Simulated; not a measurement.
**CoBiO3 with scf.n_extra_bands, scf.convergence.dr2_threshold changed**

Computed with a plane-wave PAW code (scalar-relativistic, PAW set soft_2): PBE, no spin polarisation, 420 eV cutoff, k-mesh 8×8×8. These are the settings of the reference run.

Cell:

```
Co Bi O
1.0
     5.42020   -0.01431    0.01204
     2.61394    4.62304    0.02772
     2.64201    1.52973    4.47867
Co Bi O
2 2 6
Direct
  0.00000 0.50000 0.50000
  0.50000 0.00000 0.00000
  0.73360 0.24999 0.26640
  0.26640 0.75001 0.73360
  0.69649 0.30351 0.69651
  0.30351 0.69649 0.30349
  0.83418 0.75001 0.16582
  0.16582 0.24999 0.83418
  0.30349 0.19649 0.30351
  0.69651 0.80351 0.69649
```

The reference run of this cell is solved again as a single point with these keys changed:

| key | reference run | changed run |
| --- | --- | --- |
| scf.n_extra_bands | not typed | 8 |
| scf.convergence.dr2_threshold | not typed | 1e-08 |

Q: How does the changed run end?

A: 

| quantity | reference run | changed run |
| --- | --- | --- |
| energy, changed less reference (meV an atom) | 0 | 0.0 |
| pressure (GPa) | 0.0 | 0.0 |
| largest force (eV/Å) | 0.00 | 0.00 |
| gap on the mesh (eV) | 0.00 | 0.00 |

It took 11 iterations from the trained starting density.

Caveats: a single point, atoms not relaxed again.

Cost: of two timed runs behind this (inputs of 10 atoms), the shorter took 19 s of wall time and the longer 65 s, on 8 threads of Arm Neoverse V1. For example: PBE cell relaxation, 65 s. Launch command: `dft run input.yaml --threads 8 --pin off --max-ram 14336MiB --backend cpu --events-out ev --progress --plain --runs-dir out`. The hosts were shared with other jobs. The program was a development build.
